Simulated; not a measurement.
An input:

Input:
```yaml
crystal:
  lattice:
    - [4.5155417671, 0.0, 0.0]
    - [-2.2577708836, 3.9105738822, 0.0]
    - [0.0, 0.0, 4.9572136216]
  atoms:
    - { symbol: Ba, position: [0.0, 0.0, 0.0] }
    - { symbol: Ga, position: [0.3333333333, 0.6666666667, 0.468012666] }
    - { symbol: Ga, position: [0.6666666667, 0.3333333333, 0.531987334] }
    - { symbol: H, position: [0.3333333333, 0.6666666667, 0.130814083] }
    - { symbol: H, position: [0.6666666667, 0.3333333333, 0.869185917] }
kpoints:
  mp_grid: { grid: [11, 11, 8] }
  band_path:
    path:
      - [[0.0, 0.0, 0.0], [0.5, 0.0, 0.0], [0.3333333333, 0.3333333333, 0.0], [0.0, 0.0, 0.0], [0.0, 0.0, 0.5], [0.5, 0.0, 0.5], [0.3333333333, 0.3333333333, 0.5], [0.0, 0.0, 0.5]]  # Γ-M-K-Γ-A-L-H-A
      - [[0.5, 0.0, 0.5], [0.5, 0.0, 0.0]]  # L-M
      - [[0.3333333333, 0.3333333333, 0.5], [0.3333333333, 0.3333333333, 0.0]]  # H-K
    npoints: 12
hamiltonian:
  xc: r2scan
  pseudopotentials: { kind: paw }
scf:
  n_extra_bands: 10
  convergence: { dr2_threshold: 0.0000000001 }
  occupations: { method: gaussian, width: 0.05 }
checkpoint: { write: metal.run }
output:
  forces: true
  stress: true
  eigenvalues: true
  cutoff_correction: 700 eV
  dos:
    e_range: [-15.0, 12.0]
    de: 0.05
    nscf_kmesh: { grid: [16, 16, 13] }
    projected: { site_lists: { cell: [Ba, Ga, H] } }
```

**Question.** How many symmetry operations and irreducible k-points will the run report?

**Answer.** 12 operations, 110 of 968 k-points.

**Question.** With a cutoff of 500 eV, how many plane waves at Γ?

**Answer.** 2209.

It took very roughly 2.9 core-minutes on shared server cores.

Space group P-3m1. The workflow started from a Materials Project entry (that database holds measured and hypothetical structures alike); the Crystallography Open Database files this formula in space group No. 164, but the cells were not matched. Its standing as an ambient phase is unchecked. Symmetry was held in the r²SCAN relaxation; its stability against distortions is not shown here. Spin–orbit coupling is left out wherever it is not named.

Potentials: the later of the program's two PAW sets.

The program is a plane-wave DFT code.
